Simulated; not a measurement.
Ca3Zr2S7:
```cif
data_Ca12S28Zr8
_chemical_formula_sum 'Ca12 Zr8 S28'
_space_group_name_H-M_alt 'Cmc21'
_space_group_IT_number 36
_space_group_name_Hall 'C 2c -2'
_cell_length_a 23.53407
_cell_length_b 6.68043
_cell_length_c 7.14958
_cell_angle_alpha 90.000
_cell_angle_beta 90.000
_cell_angle_gamma 90.000
loop_
_atom_site_label
_atom_site_type_symbol
_atom_site_symmetry_multiplicity
_atom_site_Wyckoff_symbol
_atom_site_fract_x
_atom_site_fract_y
_atom_site_fract_z
_atom_site_occupancy
Ca1 Ca 4 a 0.00000 0.27075 0.09628 1
Ca2 Ca 8 b 0.31227 0.24854 0.41449 1
Zr1 Zr 8 b 0.10358 0.25482 0.49442 1
S1 S 8 b 0.12508 0.06044 0.19818 1
S2 S 8 b 0.42406 0.06690 0.31394 1
S3 S 8 b 0.29527 0.13951 0.04048 1
S4 S 4 a 0.00000 0.13203 0.47229 1
```
(The calculation used a cell of 24 atoms; values per cell refer to that cell.)

Relaxed at zero pressure with DFT-PBE with PAW potentials.

Q: The volume is lowered by 6 % and shape and atoms relax at that volume. What pressure results, and how do the axes share the change?

A: 4.2 GPa; a -2.2 %, b -2.8 %, c -1.1 %; the energy rises by 18 meV/atom.

Q: The gap sampled on the k-mesh is 1.42 eV before. And after?

A: 1.37 eV.

Q: Give the new structure.

A: 
Space group Cmc2₁ (No. 36); a = 23.0148 Å, b = 6.4915 Å, c = 7.0723 Å, α = β = γ = 90.00°

```tsv
atom	site	symmetry	x	y	z
Ca	4a	m..	0.0000	0.2739	0.1028
Ca	8b	1	0.3114	0.2569	0.4082
Zr	8b	1	0.1039	0.2573	0.4952
S	8b	1	0.1256	0.0660	0.1953
S	8b	1	0.4252	0.0741	0.3158
S	8b	1	0.2939	0.1311	0.0434
S	4a	m..	0.0000	0.1273	0.4730
```

The phase is kept; no other phase was compared at this pressure.

Space group Cmc2_1. The start of the workflow was typed in or built on a structure type; neither database checked (COD, Materials Project) lists it. Its standing as an ambient phase is unchecked. The cell was relaxed with PBE under the symmetry of its start; its stability against distortions is not shown here. No spin polarisation was allowed. Scalar-relativistic: spin–orbit coupling is off unless named, which matters more the heavier the elements.

Potentials: the later of the program's two PAW sets.
